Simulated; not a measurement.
Input:

Input:
```yaml
crystal:
  lattice:
    - [1.5119540708, 0.8729270898, 4.9496190388]
    - [-1.5119540708, 0.8729270898, 4.9496190388]
    - [0.0, -1.7458541796, 4.9496190388]
  atoms:
    - { symbol: Ti, position: [0.7492491661, 0.7492491661, 0.7492491661] }
    - { symbol: Ti, position: [0.2507508339, 0.2507508339, 0.2507508339] }
    - { symbol: C, position: [0.0, 0.0, 0.0] }
    - { symbol: N, position: [0.5, 0.5, 0.5] }
kpoints:
  mp_grid: { grid: [16, 16, 16] }
  band_path:
    path:
      - [[0.0, 0.0, 0.0], [0.5, 0.5, 0.5], [0.812597517, 0.187402483, 0.5]]  # Γ-T-H_2
      - [[0.5, -0.187402483, 0.187402483], [0.5, 0.0, 0.0], [0.0, 0.0, 0.0], [0.3437012415, -0.3437012415, 0.0]]  # H_0-L-Γ-S_0
      - [[0.6562987585, 0.0, 0.3437012415], [0.5, 0.0, 0.5], [0.0, 0.0, 0.0]]  # S_2-F-Γ
    npoints: 16
hamiltonian:
  xc: r2scan
  pseudopotentials: { paw: { folder: ./paw }, kind: paw }
scf:
  n_extra_bands: 8
  convergence: { dr2_threshold: 0.0000000001 }
  occupations: { method: gaussian, width: 0.05 }
checkpoint: { write: metal.run }
output:
  forces: true
  stress: true
  eigenvalues: true
  cutoff_correction: 700 eV
  dos:
    e_range: [-15.0, 12.0]
    de: 0.05
    nscf_kmesh: { grid: [24, 24, 24] }
    projected: { site_lists: { cell: [C, N, Ti] } }
```

Output (shortened):

```
basis.fft_grid_basis auto: the FFT boxes are laid along the combinations [[1, 0, -1], [0, 1, -1], [0, 0, 1]] of the cell's own vectors, 3.024, 3.024 and 5.248 …
Pseudopotential: Ti, paw, valence charge 12
Pseudopotential: C, paw, valence charge 4
Pseudopotential: N, paw, valence charge 5
Functional definition: r2SCAN
Crystal: 4 atoms, lattice volume = 39.196 Å³
Basis set: ecut = 500 eV, 1033 PW (Γ), FFT grids on a1−a3, a2−a3, a3, exchange–correlation on 96×96×160 points (64 copies of the dense FFT grid, shifted against one another)
Bands: 25, of which v1, the nominal top of the filled ones, is band 17 counted from 1 (16 counted from 0)
Symmetry: 12 space group operations
Space group: R-3m (ITA 166), of the structure as read, at distance tolerance 3.4e-5 Å
k-points: 417 of 4096
SCF iter   1: F=—  HF=-5653.338547 eV  |F-HF|=—  |Δ(HF+E_count)|=         —  Δρ=1.35e-1  dr2=1.18e1  dr2_τ=9.84e-1  ethr=3.10e-3  ⟨swp⟩=4.9  Hψ=38585  notcnv=0
preconditioner: auto → Kerker (q_TF=auto, 2.651 Å⁻¹)
SCF iter   2: F=—  HF=-5651.353819 eV  |F-HF|=—  |Δ(HF+E_count)|=    1.98e0  Δρ=4.24e-2  dr2=1.54e0  dr2_τ=1.78e-1  ethr=3.10e-3  ⟨swp⟩=3.0  Hψ=23265  notcnv=0  defer=730
SCF iter   3: F=—  HF=-5651.251963 eV  |F-HF|=—  |Δ(HF+E_count)|=   1.02e-1  Δρ=2.16e-2  dr2=3.06e-1  dr2_τ=1.53e-2  ethr=3.10e-3  ⟨swp⟩=2.0  Hψ=15346  notcnv=0  defer=729
SCF iter   4: F=—  HF=-5651.252133 eV  |F-HF|=—  |Δ(HF+E_count)|=   1.70e-4  Δρ=8.94e-3  dr2=7.67e-2  dr2_τ=5.69e-3  ethr=9.26e-4  ⟨swp⟩=2.1  Hψ=18125  notcnv=0  defer=710
SCF iter   5: F=—  HF=-5651.246609 eV  |F-HF|=—  |Δ(HF+E_count)|=   5.52e-3  Δρ=2.71e-3  dr2=5.93e-3  dr2_τ=2.13e-4  ethr=2.33e-4  ⟨swp⟩=2.0  Hψ=14874  notcnv=0  defer=710
SCF iter   6: F=—  HF=-5651.246781 eV  |F-HF|=—  |Δ(HF+E_count)|=   1.72e-4  Δρ=9.33e-4  dr2=2.88e-4  dr2_τ=8.16e-6  ethr=1.80e-5  ⟨swp⟩=2.0  Hψ=16759  notcnv=0  defer=704
SCF iter   7: F=—  HF=-5651.246920 eV  |F-HF|=—  |Δ(HF+E_count)|=   1.40e-4  Δρ=2.20e-4  dr2=3.32e-5  dr2_τ=4.70e-7  ethr=8.72e-7  ⟨swp⟩=2.3  Hψ=14248  notcnv=0  defer=704
SCF iter   8: F=—  HF=-5651.246917 eV  |F-HF|=—  |Δ(HF+E_count)|=   3.74e-6  Δρ=8.56e-5  dr2=2.73e-6  dr2_τ=1.67e-7  ethr=1.01e-7  ⟨swp⟩=2.2  Hψ=13451  notcnv=0  defer=704
SCF iter  11: F=-5651.246919 eV  HF=-5651.246919 eV  |F-HF|=8.46e-11  |Δ(HF+E_count)|=   5.09e-9  Δρ=5.43e-7  dr2=7.00e-11  dr2_τ=4.99e-12  ethr=1.00e-12  ⟨swp⟩=9.1  Hψ=51279  notcnv=0
SCF 1 converged in 11 iterations: F = -5651.246919 eV  dr2 = 7.00e-11
NSCF: frozen V_eff on 115 k-points
NSCF: frozen V_eff on 1313 k-points
SCF converged after 11 iterations
Free energy (F): -5651.246919 eV
Harris-Foulkes:  -5651.246919 eV  (|F-HF|=8.46e-11)
Internal energy: -5651.245761 eV  (E = F + TS)
E sigma→0 (E₀):  -5651.246340 eV
Entropy (-TS):   -0.001157 eV (-0.289 meV/atom)
Estimated correction to a cutoff of 700 eV: -0.011014 eV
Fermi energy:    16.198113 eV
--- Per-component energies (eV) ---
  E_band       = -235.593883
  E_kinetic    = 779.143847
  E_local      = -1656.301374  (includes V_loc(G=0)·N_el)
  E_nonlocal   = 174.568959
  E_hartree    = 647.666054
  E_xc         = -333.453037
  E_vxc        = -473.446847  (∫ρ·V_xc dr)
  E_paw        = -2330.174464  (= ΣΔE_a)
  E_vpaw       = -383.475197  (= ΣTr[D̂ρ^β])
  E_aug_tail   = -0.000023  (compensation charges beyond the density's cutoff)
  E_vtau       = 28.584828  (kinetic-family band-sum trace: ∫τ·v_τ [+ j·A + Jᵃ·Aᵃ] dr)
  E_ewald      = -2932.134471
  E_core_change = -0.561251  (= ΣΔE_core)
  E_smearing   = -0.001157  (= −TS)
  E_closure    = 0.000000  (closes the sum)
  Σ components = -5651.246919   (vs F -5651.246919, Δ=0.00e0)
  [band-id]    e_kinetic+e_local+e_nonlocal+2·e_hartree+e_vxc+e_vpaw+e_augmentation_tail+e_vtau = -235.593699   (vs E_band -235.593883, Δ=1.84e-4)
--- Forces (eV/Å), atoms counted from 1 ---
  atom   1  Ti     0.00000000     0.00000000     0.00249032
  atom   2  Ti     0.00000000     0.00000000    -0.00249032
  atom   3  C      0.00000000     0.00000000     0.00000000
  atom   4  N      0.00000000     0.00000000     0.00000000
  max |Σ_I F_I| component: 0.0 eV/Å
--- Stress (GPa, compression-positive) ---
       -0.004296       0.000000       0.000000
        0.000000      -0.004296       0.000000
        0.000000       0.000000       0.003120
  P = ⅓ Tr σ = -0.0018 GPa (-0.018 kbar)
--- Band table (eV; the first three rows and the last of 417) ---
  k-point 0: bands = ["-43.7415", "-43.6559", "-19.2680", "-18.7283", "-18.7283", "-18.6843", "-18.6784", "-18.6784", "-0.7963", "4.3196", "8.6659", "11.3636", "11.3636", "15.5421", "15.7478", "15.7478", "16.0696", "16.0909", "16.0909", "17.1389", "17.1389", …
  k-point 1: bands = ["-43.7385", "-43.6545", "-19.2588", "-18.7442", "-18.7316", "-18.6969", "-18.6867", "-18.6825", "-0.7472", "4.3107", "8.7618", "11.3655", "11.3912", "14.9386", "15.1700", "15.3036", "16.0659", "16.4526", "16.5307", "17.3296", "17.7898", …
  k-point 2: bands = ["-43.7298", "-43.6508", "-19.2320", "-18.7895", "-18.7491", "-18.7408", "-18.6942", "-18.6940", "-0.6098", "4.3011", "9.0272", "11.3480", "11.4661", "13.8493", "14.5336", "14.7520", "16.0306", "16.8071", "17.0841", "17.8270", "18.1880", …
  k-point 416: bands = ["-43.7019", "-43.6958", "-18.9891", "-18.9763", "-18.7061", "-18.7061", "-18.7008", "-18.7008", "-0.5076", "3.4725", "11.3518", "11.8831", "12.0582", "12.0582", "13.4672", "13.4672", "17.1016", "17.1016", "17.2789", "17.2789", …
```

Cost: very roughly 2.7 core-minutes on shared cores.

The workflow started from a Materials Project entry (that database holds measured and hypothetical structures alike); the Crystallography Open Database copy checked does not list it. Whether it is the stable phase at ambient conditions was not checked. The cell was relaxed with r²SCAN under the symmetry of its start; whether a distortion lowers the energy is not shown. The run is not spin-polarised. With an odd number of electrons in the cell and no spin polarisation, the count alone makes it a metal.

Potentials: the earlier of the program's two PAW sets. The files were generated under PBE; for other functionals the program regenerates the frozen cores, and for LDA and PBEsol the local potential too.

The program is a plane-wave DFT code.
